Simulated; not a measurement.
# A decomposition energy, worked out: Ga3As

Level of theory: DFT PBE, scalar-relativistic, plane waves, PAW. All cells share a 420 eV cutoff and Γ-centred k meshes spaced at most about 0.3 Å⁻¹ (about 0.25 or finer for metals, 2π included). No spin polarisation.

Formation energies are uncorrected and refer to the elements' standard structures at the same level.

All energies are static (0 K, no zero-point motion). The reference form of As is held partly by dispersion forces, which this level lacks.

A trial structure of Ga3As (reached from: random cell; relaxed: space group P6/mmm (No. 191), a = 4.908 Å, c = 4.917 Å) has a formation energy of 0.358 eV/atom. At its composition the lowest mixture among the elements and 2 reference phases computed alike (others may be missing) consists of these:

| phase | source | ΔE_f (eV/atom) |
| --- | --- | --- |
| Ga (solid) | element | -0.001 |
| GaAs (F-43m) | COD | -0.352 |

The lowest database cell of Ga (-0.001) lies slightly below the reference, hence the non-zero entry.

Question: Write the balanced decomposition and find its energy per atom, per formula unit and per mole of formula units.

Answer: Balancing Ga and As gives Ga3As → 2 Ga + GaAs. The left side holds 4 atoms, and the products take 2/4 (Ga) and 2/4 (GaAs) of them. The mixture therefore lies at 2/4 × (-0.001) + 2/4 × (-0.352) = -0.177 eV/atom. The reaction energy is -0.177 − (0.358) = -0.535 eV/atom. Times 4 atoms that is -2.140 eV per Ga3As, and times 96.485 it is -206 kJ per mole of Ga3As. Decomposition is downhill, so the trial structure is unstable against this mixture.
